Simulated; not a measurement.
One crystal and one scan (energy against volume) at two levels, PBE (plane waves to 420 eV, PAW, scalar-relativistic) and PBEsol (plane waves to 420 eV, PAW, scalar-relativistic), each from its own relaxed cell and on its own mesh. The cell shown is that of PBE.

ZnGeP₂ (chalcopyrite)

```
ZnGeP2
1.0
   -2.74998     2.74998     5.42257
    2.74998    -2.74998     5.42257
    2.74998     2.74998    -5.42257
Zn Ge P
2 2 4
Direct
  0.75000   0.25000   0.50000
  0.00000   0.00000   0.00000
  0.25000   0.75000   0.50000
  0.50000   0.50000   0.00000
  0.12831   0.12500   0.50331
  0.62169   0.62500   0.49669
  0.37500   0.87169   0.99669
  0.87500   0.37831   0.00331
```

Equation-of-state scan: isotropic scaling of the cell above, V₀ being its volume. The atoms relax within the cell's symmetry.

The energy includes the smearing's −TS. Relaxed ZnGeP2 has the space group of a phase filed in the COD or a table of measured cells, and wasn't matched to it further. The PAW data are the program's earlier set. ZnGeP2 was relaxed with its symmetry unable to fall. With the shape held, the modulus is that of even scaling; a crystal free to change shape is softer. Both scans cover V/V₀ from 0.900 to 1.100.

ΔE (meV/atom), each from the relaxed starting cell of its own level:

```csv
V/V₀,PBE,PBEsol
0.900,57.8,62.2
0.925,30.9,withheld
0.950,13.1,14.1
0.975,3.1,3.4
1.000,0.0,0.0
1.025,2.8,3.0
1.050,10.8,11.7
1.075,23.3,25.1
1.100,39.7,42.8
```

Task: Estimate the PBEsol value at 0.925 from the PBE value there and the ratio of the two levels in the two nearest given rows on that side of the minimum.

Result: At 0.950 and 0.900 the ratio PBEsol/PBE averages 1.076, which gives 1.076 × 30.9 = 33.2 meV/atom. The calculation gives 33.3 meV/atom, +7.8 % against PBE.

(A scan under strain: stresses follow from slopes of the energy per volume, elastic moduli from its curvatures.)
